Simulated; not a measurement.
This cell of TiC (rock salt) is off equilibrium:

```
TiC
1.0
    0.00000     4.29324     4.29324
    2.14662     0.00000     2.14662
    2.14662     2.14662     0.00000
Ti C
2 2
Direct
  0.00000   0.00000   0.00000
  0.50000   0.00000   0.00000
  0.26815   0.48790   0.48790
  0.73185   0.51210   0.51210
```

Method: PBEsol (plane waves to 420 eV, PAW, scalar-relativistic). k mesh 19×19×19 (Γ-centred), Fermi-Dirac smearing 0.05 eV. Stress and pressure are positive under compression. With partly filled bands, energies and forces of such displacements shift with the k mesh and the smearing. The relaxation of TiC began in Pnma and ended in this group. TiC is run without spin polarisation. TiC was relaxed with its symmetry unable to fall.

Question: What forces act on the atoms (eV/Å, Cartesian)?

Answer: 
| atom | Fx | Fy | Fz |
|---|---|---|---|
| Ti1 | 0.000 | 0.000 | 0.000 |
| Ti2 | 0.000 | 0.000 | 0.000 |
| C3 | 1.223 | -1.223 | -1.223 |
| C4 | -1.223 | 1.223 | 1.223 |

Question: What is the stress tensor (GPa)?

Answer: 
```
    1.2      0.5      0.5
    0.5      1.2     -0.5
    0.5     -0.5      1.2
```
The pressure, a third of the trace, is 1.2 GPa.

(A displaced cell: forces are minus the slopes of the energy, force constants its curvatures, and phonons follow from these.)
